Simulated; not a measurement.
GaAs (wurtzite, space group No. 186), PBEsol (plane waves, PAW). The conduction-band minimum lies at Γ, with 1 equivalent valley. Second derivatives d²E/dk² of the lowest band at one valley (eV·Å²), along Cartesian directions:

```tsv
direction	d²E/dk²
[100]	266.9
[010]	266.9
[001]	256.1
[110]	266.9
[101]	261.6
[011]	261.6
```

Problem. Find the principal effective masses, the density-of-states mass and the conductivity mass.

Solution. Off-diagonal terms follow from H_xy = H[110] − (H_xx + H_yy)/2, and m*/mₑ = 7.620 eV·Å² over each eigenvalue: 0.029, 0.029, 0.030. One valley's DOS mass (m₁m₂m₃)^(1/3) = 0.029, conductivity mass 3/(Σ 1/mᵢ) = 0.029 mₑ.

Problem. What effective density of states Nc follows at 300 K for parabolic valleys?

Solution. Nc = 2.509e19 × 1 × (0.029)^(3/2) ≈ 1.2e17 cm⁻³.

Space group P6_3mc (wurtzite). The workflow started from a Materials Project entry (that database holds measured and hypothetical structures alike); the Crystallography Open Database copy checked does not list it. It is not the phase usual at ambient conditions (space group No. 216). Symmetry was held in the PBEsol relaxation; its stability against distortions is not shown here. Scalar-relativistic: spin–orbit coupling is off unless named, which matters more the heavier the elements.

Potentials: the later of the program's two PAW sets.

Edges and masses are those of Kohn–Sham bands, whose gap is no quasiparticle gap.
